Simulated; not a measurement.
YB:
```
CELL_PARAMETERS angstrom
      3.29170     0.00000     0.00000
     -1.64585     2.85070     0.00000
      0.00000     0.00000    34.00000
ATOMIC_POSITIONS crystal
  B  0.33333 0.66667 0.50000
  B  0.66667 0.33333 0.50000
  Y  0.00000 0.00000 0.55527
  Y  0.00000 0.00000 0.44473
```
Free-standing layer in the xy plane with vacuum along z and no interaction between images.

Relaxed with PBE.

Question: All from the unnamed program at the PBE level (PAW), unless another level is named. Give the dynamical stability at Γ.

Answer: no clearly imaginary mode.

Question: And the highest zone-centre frequency?

Answer: 659 cm⁻¹.

Space group P6/mmm (hexagonal MBene M2B2-type). The layer was typed in or built on a layer type; whether it exists free-standing was not checked. Symmetry was held in the PBE relaxation. The run is not spin-polarised. As this level gives no gap, phonon frequencies hold no LO–TO term and depend on the k-mesh and smearing (Fermi–Dirac, 0.1 eV here).

Potentials: the later of the program's two PAW sets.
